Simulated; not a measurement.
Consider the following.

Starting cell, MgSe (rock salt):

```yaml
crystal:
  lattice:
    - [0.00000, 2.75420, 2.75420]
    - [2.75420, 0.00000, 2.75420]
    - [2.75420, 2.75420, 0.00000]
  atoms:
    - { symbol: Se, position: [0.00000, 0.00000, 0.00000] }
    - { symbol: Mg, position: [0.50000, 0.50000, 0.50000] }
```

Scan: atom 1 (Se, nearest neighbour Mg at 2.754 Å; its periodic images, 3.9 Å or more away, move with it) is displaced along Cartesian x, direction (1.000, 0.000, 0.000) in Cartesian axes, by s. The other atoms stay.

Computed with PBE (plane waves to 420 eV, PAW, scalar-relativistic). k mesh 8×8×8 (Γ-centred), Fermi-Dirac smearing 0.05 eV. Energies are smeared free energies. MgSe was relaxed with its symmetry unable to fall. ΔE is measured from the undisplaced structure.

The scan covers s from -0.280 to 0.280 Å in 11 points.

Task: Is this a single well or a double well?

Result: A single well with its minimum at or next to zero displacement.

Task: Is the energy the same for equal positive and negative displacements?

Result: Even: the same for both signs. With its periodic images moving along, the atom's site symmetry in this cell is m-3m.

Task: What force acts on the atom along the line at s = -0.280 Å?

Result: 0.864 eV/Å.

Task: What is the energy change at s = 0.280 Å?

Result: 100.1 meV/cell.

Task: What is the force constant k = d²E/ds² of this move at s = 0?

Result: 2.03 eV/Å².

(For displaced atoms, the force is minus the slope of the energy, and its curvature is a force constant, which sets phonon frequencies.)
